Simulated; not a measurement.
Data:

MgSe:
```cif
data_Mg4Se4
_chemical_formula_sum 'Se4 Mg4'
_space_group_name_H-M_alt 'F-43m'
_space_group_IT_number 216
_space_group_name_Hall 'F -4 2 3'
_cell_length_a 5.99509
_cell_length_b 5.99509
_cell_length_c 5.99509
_cell_angle_alpha 90.000
_cell_angle_beta 90.000
_cell_angle_gamma 90.000
loop_
_atom_site_label
_atom_site_type_symbol
_atom_site_symmetry_multiplicity
_atom_site_Wyckoff_symbol
_atom_site_fract_x
_atom_site_fract_y
_atom_site_fract_z
_atom_site_occupancy
Se1 Se 4 c 0.25000 0.25000 0.25000 1
Mg1 Mg 4 a 0.00000 0.00000 0.00000 1
```
(The calculation used a cell of 2 atoms; values per cell refer to that cell.)

This is the PBE-relaxed structure.

**Question.** All from PBE in a plane-wave PAW code, unless another level is named. Predict the formation energy from the elements (no fitted shifts).

**Answer.** -1.26 eV/atom.

**Question.** Next, the hole effective mass with spin–orbit coupling, band 2 of 2 at the edge?

**Answer.** 0.30 along [100], 0.27 along [110], 0.26 along [111] (mₑ).

**Question.** Give the electron effective mass.

**Answer.** 0.19 mₑ (isotropic).

The cell is a constructed one: a structure type filled with these elements; the Crystallography Open Database copy checked does not list it. COD files the formula under space group No. 225, so this cell is another polymorph or a model. Its standing as an ambient phase is unchecked. The PBE relaxation kept the symmetry of its start; phonons on a q-mesh show no instability. The references are the lowest solids computed at this level, not always the standard phases. Scalar-relativistic: spin–orbit coupling is off unless named, which matters more the heavier the elements.

Potentials: the later of the program's two PAW sets.

Edges and masses are those of Kohn–Sham bands, whose gap is no quasiparticle gap.
